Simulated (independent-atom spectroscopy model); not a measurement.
X-ray reflectivity of Al / Au / InP

Model calculation of the specular X-ray reflectivity by Parratt recursion with Névot-Croce roughness and Henke factors; no beam divergence or background; θ is the grazing angle of incidence, not 2θ. Photon energy 8047.8 eV; layers from the top.

```
layer  density (g/cm³)  thickness (nm)  roughness of its top (nm)
   Al             2.42            37.5                       0.59
   Au            18.99            7.15                       0.39
  InP             4.81       substrate                       0.76
```

```tsv
θ (°)	log₁₀ R
0.07	-0.01
0.09	-0.01
0.11	-0.01
0.13	-0.01
0.15	-0.01
0.17	-0.02
0.19	-0.03
0.21	-0.04
0.23	-0.10
0.25	-0.49
0.27	-0.11
0.29	-0.14
0.31	-0.23
0.33	-0.16
0.35	-0.13
0.37	-0.16
0.39	-0.22
0.41	-0.21
0.43	-0.19
0.45	-0.21
0.47	-0.27
0.49	-0.33
0.51	-0.33
0.53	-0.34
0.55	-0.40
0.57	-0.51
0.59	-0.60
0.61	-0.64
0.63	-0.69
0.65	-0.83
0.67	-1.03
0.69	-1.19
0.71	-1.28
0.73	-1.40
0.75	-1.63
0.77	-2.01
0.79	-2.42
0.81	-2.59
0.83	-2.52
0.85	-2.37
```

The reflectivity stays below one half from 0.49° on. Away from its ends the grid shows 4 minima deeper than 0.02 in log₁₀ R, and log₁₀ R is -2.4 at 0.85°.
